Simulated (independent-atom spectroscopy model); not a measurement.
**Electron backscattering and penetration of Li₂VOF₃**

Material: Li₂VOF₃, density 2.959 g/cm³ (from a DFT-relaxed cell). Monte Carlo simulation with 6000 electron tracks, free-atom Dirac elastic cross sections and the Joy-Luo stopping power; no straggling, secondaries or channelling.

Beam tilt 70° from the normal.

```
beam (keV)  backscatter coefficient  mean exit energy / beam energy  depth holding 99 % of tracks (nm)  median deposition depth (nm)  radius holding 90 % of exits (nm)
         3                     0.45                            0.72                                100                            23                                 80
        20                     0.47                            0.76                               2600                           650                               1900
        50                     0.47                            0.76                              13000                          3200                               9700
```

Run: 1.2 s of CPU time on 1 thread of Intel(R) Xeon(R) Processor @ 2.60GHz (shared host), peak memory 0.87 GiB.
